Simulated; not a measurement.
RbFeSe$_{2}$O$_{8}$ in space group P-3m1 (No. 164; Pearson symbol hP12) at seven volumes, r²SCAN (plane waves, PAW), shape and atoms relaxed at each. One row is withheld.

| V (Å³/atom) | P (GPa) | gap on the k-mesh (eV) |
|---|---|---|
| 15.175 | 3.05 | 1.67 |
| 15.675 | ? | ? |
| 16.175 | 0.76 | 1.67 |
| 16.675 | 0.00 | 1.68 |
| 17.176 | -0.58 | 1.70 |
| 17.676 | -1.03 | 1.72 |
| 18.176 | -1.39 | 1.74 |

Fit the shown pressures and predict the withheld one.

P = (3/2)B₀(x^(7/2) − x^(5/2))[1 + (3/4)(B′ − 4)(x − 1)] with x = (V₀/V)^(2/3). Least squares on the six rows gives V₀ = 16.676 Å³/atom, B₀ = 22.6 GPa, B′ = 7.79. At V = 15.675, x = 1.0421 and P = 1.77 GPa. The run itself gave 1.74 GPa.

Do the same for the gap.

A parabola in y = ln(V/V₀) gives E_g = 1.68 + (0.4)y + (3)y² eV; at y = -0.0619 that is 1.67 eV. The run gave 1.66 eV.

The workflow started from a Materials Project entry (that database holds measured and hypothetical structures alike); the Crystallography Open Database copy checked does not list it. Its standing as an ambient phase is unchecked. The cell was relaxed with r²SCAN under the symmetry of its start; whether a distortion lowers the energy is not shown. Magnetic state: ferromagnetic, the only order run, not a proven ground state. The cell computed holds one magnetic atom, so no antiferromagnetic order was within reach. Other orbital occupations within this spin state were not tried. No Hubbard U is applied. Scalar-relativistic: spin–orbit coupling is off unless named, which matters more the heavier the elements.

Potentials: the later of the program's two PAW sets.
